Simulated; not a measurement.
Given:

MoS2:
```
CELL_PARAMETERS angstrom
      1.57655     0.91022     5.99814
     -1.57655     0.91022     5.99814
      0.00000    -1.82044     5.99814
ATOMIC_POSITIONS crystal
  Mo 0.99976 0.99976 0.99976
  S  0.42002 0.42002 0.42002
  S  0.24624 0.24624 0.24624
```

This is the PBE+D3(BJ)-relaxed structure.

**Question.** All from PBE+D3(BJ) in a plane-wave PAW code, unless another level is named. Give the electronic dielectric constant ε∞ (DFPT).

**Answer.** 15.8 (xx = yy), 7.52 (zz).

**Question.** Predict the Bader charges.

**Answer.** Mo +1.22, S -0.61 e.

**Question.** Next, the static dielectric constant ε0 (ions relaxed, cell fixed)?

**Answer.** 16.0 (xx = yy), 7.59 (zz).

**Question.** Give the Born charges (a third of the trace).

**Answer.** Mo -0.93, S +0.43 to +0.50 e.

Space group R3m. The PBE+D3(BJ) relaxation kept the symmetry of its start; of distortions, only those at the zone centre were tested. No spin polarisation was allowed. Scalar-relativistic: spin–orbit coupling is off unless named, which matters more the heavier the elements.

Potentials: the later of the program's two PAW sets.
